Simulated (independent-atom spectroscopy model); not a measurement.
Simulated survey. Each area is atoms × Dirac-Hartree-Slater cross section × dipole angular factor (unpolarised light) × TPP-2M mean free path, with flat transmission and tabulated elemental binding energies, so there are no chemical shifts. The TPP-2M gap parameter is set to 0, which shortens the paths if the solid is an insulator. Listed are full shells bound by more than 14 eV, with kinetic energy above 150 eV and area above 1 % of the strongest (a doublet is listed only if both partners pass the cuts on binding and kinetic energy, and then whole if its stronger partner passes 1 %); Auger lines and the 2s levels of N, O and F are left out, and shallow levels are bands in real solids. Conditions: photon energy 1253.6 eV, 54.7° between source and analyser; density 6.73 g/cm³.

Problem. Which composition gives this spectrum?

```
binding energy (eV)  relative intensity
               58.3                13.8
               63.7                 7.0
               97.0                 6.2
              111.5                 4.6
              368.3               100.0
              374.0                68.4
              573.0                53.0
              603.8                25.1
              719.0                16.0
```

In this model the signal per atom, relative to the largest, is 1.00 for the peak at 368.3, 0.0229 for the peak at 111.5.

A. Be₃Ag₂
B. Be₄Ag
C. Be₂Ag
D. Be₃Ag

Solution. C. Assignments: 58.3 Ag 4p3/2, 63.7 Ag 4p1/2, 97.0 Ag 4s, 111.5 Be 1s, 368.3 Ag 3d5/2, 374.0 Ag 3d3/2, 573.0 Ag 3p3/2, 603.8 Ag 3p1/2, 719.0 Ag 3s. Intensity over signal per atom gives Ag 100.0/1.00 ≈ 100, Be 4.6/0.0229 ≈ 200, in the ratio 1 : 2.
